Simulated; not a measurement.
## AlRh2 and its competing phases

These are results of DFT PBE, scalar-relativistic, plane waves, PAW, not measurements. Settings: cutoff 420 eV, Γ-centred meshes spaced at most about 0.3 Å⁻¹, and about 0.25 Å⁻¹ or finer for metals (2π included), Gaussian smearing. Cells run with spin keep no moment; the others have no spin polarisation.

Energies over the elements count from the elements' standard structures at the same level, with no fitted energy shifts.

These are static total energies at zero pressure.

The competitors are the elements and 4 reference phases of this chemical system (from databases or known types: Al5Rh2, Al9Rh2, AlRh, AlRh3), relaxed at the same level; other known phases may be missing.

The candidate was reached from: ZnI2 type (R-3m).

```cif
data_structure
_symmetry_space_group_name_H-M 'R-3m:H'
_symmetry_Int_Tables_number 166
_cell_length_a 2.7874
_cell_length_b 2.7874
_cell_length_c 18.7552
_cell_angle_alpha 90.000
_cell_angle_beta 90.000
_cell_angle_gamma 120.000
_cell_volume 126.20
loop_
_atom_site_label
_atom_site_type_symbol
_atom_site_symmetry_multiplicity
_atom_site_Wyckoff_symbol
_atom_site_fract_x
_atom_site_fract_y
_atom_site_fract_z
_atom_site_occupancy
Al1 Al 3 a 0.00000 0.00000 0.00000 1
Rh1 Rh 6 c 0.33333 0.66667 0.89475 1
```

Task: Where does it stand against these competitors?

Result: Not stable. Its formation energy is -0.514 eV/atom. The lowest competing mixture at this composition is this:

```csv
phase,space group,source,share of atoms,ΔE_f (eV/atom)
Rh,-,element,0.3333,-0.0007
AlRh,Pm-3m (No. 221),Materials Project,0.6667,-1.076
```

The lowest database cell of Rh (-0.0007) lies slightly below the reference, hence the non-zero entry.

The mixture lies at -0.718 eV/atom, and the candidate lies 0.20 eV/atom above it. The candidate matches no cell in the subsets of the Crystallography Open Database and the Materials Project at hand. The margin is far too high for a likely synthesis.
